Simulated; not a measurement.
Property card for PrIn3

PrIn3:
```yaml
crystal:
  lattice:
    - [4.70985, 0.00000, 0.00000]
    - [0.00000, 4.70985, 0.00000]
    - [0.00000, 0.00000, 4.70985]
  atoms:
    - { symbol: Pr, position: [0.00000, 0.00000, 0.00000] }
    - { symbol: In, position: [0.50000, 0.00000, 0.50000] }
    - { symbol: In, position: [0.00000, 0.50000, 0.50000] }
    - { symbol: In, position: [0.50000, 0.50000, 0.00000] }
```

Space group Pm-3m (No. 221), Cu3Au type; conventional cell a = b = c = 4.7098 Å, α = β = γ = 90.00°.

Method: r²SCAN in a plane-wave PAW code. Geometry: relaxed at this level of theory. Other levels are named where they apply.

### Cell and energy

| Property | Result |
|---|---|
| Volume per atom | 26.12 Å³ |
| Density | 7.71 g/cm³ |

### Electronic structure

| Item | Result |
|---|---|
| Electronic character | metallic (no gap) |
| Density of states at the Fermi level | 0.67 states/eV per atom (mean over ±0.08 eV) |

### Magnetism

| Property | Value |
|---|---|
| Magnetic order | ferromagnetic |
| Net moment | 0.62 μB per atom |

The workflow started from a Materials Project entry (that database holds measured and hypothetical structures alike); the Crystallography Open Database files this formula in space group No. 221, but the cells were not matched. Its standing as an ambient phase is unchecked. The cell keeps a stress of up to 0.2 GPa, with one axis unlike the other two: the electronic state reached has lower symmetry than the cubic lattice. The cell was relaxed with r²SCAN under the symmetry of its start; its stability against distortions is not shown here. The run started spin-polarised, and the final state is ferromagnetic, the only order run, not a proven ground state. The cell computed holds one magnetic atom, so no antiferromagnetic order was within reach. The 4f shell is in the valence, and the state reached may lie above the lowest one. Other orbital occupations within this spin state were not tried. No Hubbard U is applied. Spin–orbit coupling is left out wherever it is not named.

Potentials: the later of the program's two PAW sets.
